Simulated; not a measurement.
**Energy landscape near a TaTi3 structure**

Computed with DFT PBEsol, scalar-relativistic, plane waves, PAW.

Plane waves to 420 eV, a k mesh through Γ of 12×12×12 on the computed 4-atom cell and Gaussian smearing (0.10 eV); no spin polarisation.

Reference cell:

```xyz
4
Lattice="0.0000 3.2665 3.2665 3.2665 0.0000 3.2665 3.2665 3.2665 0.0000" Properties=species:S:1:pos:R:3 pbc="T T T"
Ti    1.6333    1.6333    1.6333
Ti    4.8998    4.8998    4.8998
Ti    3.2665    3.2665    3.2665
Ta    0.0000    0.0000    0.0000
```

Each variant moves atoms of this cell by the vectors given, if any (Å), and then applies a symmetric strain (tensor components, Cartesian axes). The reference cell isn't relaxed at this level. Energies are per atom at zero smearing, counted from the lowest variant. Pressure is positive in compression.

1. strain (xx yy zz yz xz xy, %) -0.11 -0.11 -0.11 0.00 0.00 0.00
2. strain (xx yy zz yz xz xy, %) -1.38 -1.38 -1.38 0.00 0.00 0.00
3. strain (xx yy zz yz xz xy, %) -3.97 -3.97 -3.97 0.00 0.00 0.00

```json
{"result": "A", "ΔE (meV/atom)": "0.0", "P (GPa)": "-0.14"}
{"result": "B", "ΔE (meV/atom)": "11.1", "P (GPa)": "-4.96"}
{"result": "C", "ΔE (meV/atom)": "44.4", "P (GPa)": "12.09"}
```

Q: Which variant gave which result?

A: A is 2, B is 1, C is 3. The pressure falls as the cell grows: from the smallest volume to the largest the variants are 3, 2, 1.

Spin–orbit coupling is left out, which can shift energies with elements as heavy as these.

Run times: 3 timed runs behind this (PBEsol single point; inputs of 4 atoms) took 6.8 to 11 s of wall time each, on one thread (processor not recorded). Launch command: `dft run input.yaml --threads 1 --pin off --max-ram 1331MiB --backend cpu --events-out ev --progress --plain --runs-dir out`. The program was a development build.
